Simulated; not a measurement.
MoSe$_{2}$:
```yaml
crystal:
  lattice:
    - [1.64131, 0.94761, 6.33031]
    - [-1.64131, 0.94761, 6.33031]
    - [0.00000, -1.89523, 6.33031]
  atoms:
    - { symbol: Mo, position: [0.33318, 0.33318, 0.33318] }
    - { symbol: Se, position: [0.57859, 0.57859, 0.57859] }
    - { symbol: Se, position: [0.75456, 0.75456, 0.75456] }
```

This is the PBE+D3(BJ)-relaxed structure. x, y and z are the axes in which the lattice vectors are written.

### Question
All from DFT-PBE+D3(BJ) with PAW potentials, unless another level is named. Predict the Hill bulk and shear moduli.

### Answer
55.7 and 40.4 GPa.

### Question
Predict the piezoelectric stress constants (proper, relaxed ions, C/m²).

### Answer
e15 = e24 = 0.06, e16 = e21 = 0.61, e22 = -0.61, e33 = 0.16.

### Question
Give the highest zone-centre frequency (without LO–TO term).

### Answer
346 cm⁻¹.

Space group R3m. The workflow started from a Materials Project entry (that database holds measured and hypothetical structures alike); the Crystallography Open Database copy checked does not list it. It is not the phase usual at ambient conditions (space group No. 194). The cell was relaxed with PBE+D3(BJ) under the symmetry of its start; of distortions, only those at the zone centre were tested. No spin polarisation was allowed.

Potentials: the later of the program's two PAW sets.
